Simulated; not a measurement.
Input file for the program:

Input:
```yaml
crystal:
  lattice:
    - [0.0, 2.3128733795, 2.3128733795]
    - [2.3128733795, 0.0, 2.3128733795]
    - [2.3128733795, 2.3128733795, 0.0]
  atoms:
    - { symbol: O, position: [0.0, 0.0, 0.0] }
    - { symbol: Li, position: [0.75, 0.75, 0.75] }
    - { symbol: Li, position: [0.25, 0.25, 0.25] }
kpoints:
  mp_grid: { grid: [10, 10, 10] }
basis: { xc_grid: 2 }
hamiltonian:
  xc: pbe
  pseudopotentials: { kind: paw }
scf:
  occupations: { method: gaussian, width: 0.01 }
relax:
  f_tol: 0.01
  max_steps: 60
  cell: { stress_tol: 0.03 }
output: { eigenvalues: true }
```

Output (shortened):

```
Pseudopotential: O, paw, valence charge 6
Pseudopotential: Li, paw, valence charge 3
Functional definition: PBE
Crystal: 3 atoms, lattice volume = 24.745 Å³
Basis set: ecut = 420 eV, 531 PW (Γ), exchange–correlation on 48×48×48 points (8 copies of the dense FFT grid, shifted against one another)
Bands: 10, of which v1, the nominal top of the filled ones, is band 6 counted from 1 (5 counted from 0)
Symmetry: 48 space group operations
Space group: Fm-3m (ITA 225), of the structure as read, at distance tolerance 2.9e-5 Å
k-points: 47 of 1000
SCF iter   1: F=—  HF=-979.862748 eV  |F-HF|=—  |Δ(HF+E_count)|=         —  Δρ=4.94e-4  dr2=1.03e-5  ethr=1.77e-3  ⟨swp⟩=5.7  Hψ=2692  notcnv=0
preconditioner: auto → none
SCF iter   2: F=—  HF=-979.862726 eV  |F-HF|=—  |Δ(HF+E_count)|=   2.12e-5  Δρ=5.77e-4  dr2=6.42e-5  ethr=8.59e-8  ⟨swp⟩=2.4  Hψ=1308  notcnv=0
SCF iter   3: F=—  HF=-979.862733 eV  |F-HF|=—  |Δ(HF+E_count)|=   6.21e-6  Δρ=2.54e-4  dr2=1.23e-5  ethr=8.59e-8  ⟨swp⟩=2.0  Hψ=658  notcnv=0
SCF iter   4: F=—  HF=-979.862740 eV  |F-HF|=—  |Δ(HF+E_count)|=   7.08e-6  Δρ=4.06e-5  dr2=1.80e-7  ethr=8.59e-8  ⟨swp⟩=2.0  Hψ=658  notcnv=0
iter 5 did not close the SCF: its close was put off for the readings that it lacked (scf_convergence_deferred on its scf_iter line)
SCF iter   5: F=-979.862740 eV  HF=-979.862740 eV  |F-HF|=1.14e-8  |Δ(HF+E_count)|=   2.73e-8  Δρ=9.30e-6  dr2=1.54e-8  ethr=1.50e-9  ⟨swp⟩=2.2  Hψ=591  notcnv=0
SCF iter   6: F=-979.862740 eV  HF=-979.862740 eV  |F-HF|=1.19e-9  |Δ(HF+E_count)|=   2.70e-9  Δρ=2.77e-6  dr2=1.52e-9  ethr=1.28e-10  ⟨swp⟩=2.0  Hψ=1317  notcnv=0
SCF 1 converged in 6 iterations: F = -979.862740 eV  dr2 = 1.52e-9
relax step   1: F+E_penalty+E_count = -979.86273974 eV  Δ(F+E_penalty+E_count) = +0.000e0 eV  max|allowed force component| = 1.696e-17 eV/Å  Δτ_max = 0.0000 Å  P = +0.019 GPa  Ω = 24.745 Å³  (6 SCF iters, dr2 threshold 1.00e-7 eV, accepted)
Crystal: 3 atoms, lattice volume = 24.745 Å³
iter 1 solved again at ethr=4.44e-7 eV; its pass at ethr=3.10e-3 eV (dr2=5.32e-5 eV) is discarded
SCF iter   1: F=—  HF=-979.862732 eV  |F-HF|=—  |Δ(HF+E_count)|=         —  Δρ=5.62e-6  dr2=3.44e-9  ethr=4.44e-7  ⟨swp⟩=2.0  Hψ=3690  notcnv=0
preconditioner: auto → none
SCF iter   2: F=—  HF=-979.862740 eV  |F-HF|=—  |Δ(HF+E_count)|=   7.35e-6  Δρ=6.07e-6  dr2=6.27e-9  ethr=2.87e-11  ⟨swp⟩=2.7  Hψ=944  notcnv=0
SCF iter   3: F=—  HF=-979.862740 eV  |F-HF|=—  |Δ(HF+E_count)|=  4.21e-10  Δρ=3.97e-6  dr2=2.67e-9  ethr=2.87e-11  ⟨swp⟩=1.0  Hψ=470  notcnv=0
SCF iter   4: F=—  HF=-979.862740 eV  |F-HF|=—  |Δ(HF+E_count)|=  2.67e-11  Δρ=1.19e-6  dr2=2.15e-10  ethr=2.23e-11  ⟨swp⟩=1.6  Hψ=549  notcnv=0
SCF iter   5: F=—  HF=-979.862740 eV  |F-HF|=—  |Δ(HF+E_count)|=  7.86e-11  Δρ=4.86e-7  dr2=3.52e-11  ethr=1.79e-12  ⟨swp⟩=1.3  Hψ=502  notcnv=0
SCF iter   6: F=-979.862740 eV  HF=-979.862740 eV  |F-HF|=1.25e-12  |Δ(HF+E_count)|=  1.06e-11  Δρ=2.11e-7  dr2=6.58e-12  ethr=1.00e-12  ⟨swp⟩=3.0  Hψ=1689  notcnv=0
SCF 2 converged in 6 iterations: F = -979.862740 eV  dr2 = 6.58e-12
relax step   2: F+E_penalty+E_count = -979.86273974 eV  Δ(F+E_penalty+E_count) = -8.343e-10 eV  max|allowed force component| = 9.252e-18 eV/Å  Δτ_max = 0.0000 Å  P = +0.019 GPa  Ω = 24.745 Å³  stress off target by 1.93e-2 GPa  SCF on the basis re-selected at …
basis re-selected at this cell: Δ(F+E_penalty+E_count) = -8.343e-10 eV, ΔP = +0.000 GPa vs the last step
the relaxation is at rest under the 48 symmetry operations that the run kept from its start: a minimum is not shown …
SCF converged after 6 iterations
Free energy (F): -979.862740 eV
Harris-Foulkes:  -979.862740 eV  (|F-HF|=1.25e-12)
Internal energy: -979.862740 eV  (E = F + TS)
E sigma→0 (E₀):  -979.862740 eV
Fermi energy:    5.394766 eV
--- Per-component energies (eV) ---
  E_band       = -174.048338
  E_kinetic    = 222.564748
  E_local      = -569.038921  (includes V_loc(G=0)·N_el)
  E_nonlocal   = -18.099556
  E_hartree    = 188.209065
  E_xc         = -97.536824
  E_vxc        = -124.821786  (∫ρ·V_xc dr)
  E_paw        = -200.209899  (= ΣΔE_a)
  E_vpaw       = -61.073517  (= ΣTr[D̂ρ^β])
  E_aug_tail   = 0.002613  (compensation charges beyond the density's cutoff)
  E_ewald      = -505.753965
  E_smearing   =  0.000000  (= −TS)
  E_closure    =  0.000000  (closes the sum)
  Σ components = -979.862740   (vs F -979.862740, Δ=0.00e0)
  [band-id]    e_kinetic+e_local+e_nonlocal+2·e_hartree+e_vxc+e_vpaw+e_augmentation_tail = -174.048290   (vs E_band -174.048338, Δ=4.75e-5)
--- Forces (eV/Å), atoms counted from 1 ---
  atom   1  O      0.00000000     0.00000000     0.00000000
  atom   2  Li     0.00000000     0.00000000     0.00000000
  atom   3  Li     0.00000000     0.00000000     0.00000000
  max |Σ_I F_I| component: 2.31e-17 eV/Å
--- Stress (GPa, compression-positive) ---
        0.019297       0.000000       0.000000
        0.000000       0.019297       0.000000
        0.000000       0.000000       0.019297
  P = ⅓ Tr σ = 0.0193 GPa (0.193 kbar)
--- Band table (eV; the first three rows and the last of 47) ---
  k-point 0: bands = ["-40.0614", "-39.7359", "-12.5327", "2.9027", "2.9027", "2.9027", "8.1396", "14.8236", "14.8236", "14.8236"]
  k-point 1: bands = ["-40.0521", "-39.7427", "-12.5134", "2.5643", "2.8562", "2.8562", "8.4155", "14.8394", "14.9684", "14.9684"]
  k-point 2: bands = ["-40.0257", "-39.7628", "-12.4611", "1.7852", "2.7388", "2.7388", "9.1109", "14.7574", "15.2370", "15.2370"]
  k-point 46: bands = ["-39.8975", "-39.8647", "-12.2535", "1.1323", "1.3861", "1.4551", "9.7559", "13.6825", "16.7877", "17.1457"]
--- Relaxed structure (1 steps of the walk, 1 accepted, 1 SCFs on fresh bases) ---
  F+E_penalty+E_count = -979.86273974 eV   max|allowed force component| = 9.252e-18 eV/Å   (the final SCF, on the basis selected at the relaxed cell)
  cell:  # Å, volume = 24.7449 Å³
    - [0.0, 2.3128733795, 2.3128733795]
    - [2.3128733795, 0.0, 2.3128733795]
    - [2.3128733795, 2.3128733795, 0.0]
  atoms:
    - { symbol: O, position: [0.0, 0.0, 0.0] }
    - { symbol: Li, position: [0.75, 0.75, 0.75] }
    - { symbol: Li, position: [0.25, 0.25, 0.25] }
```

Cost: roughly 2.8 core-seconds on shared cores.

The cell was relaxed with PBE under the symmetry of its start. The start was already at rest within the set tolerances, so the volume stayed at 24.745 Å³.

Potentials: the later of the program's two PAW sets.

The program is a plane-wave DFT code.
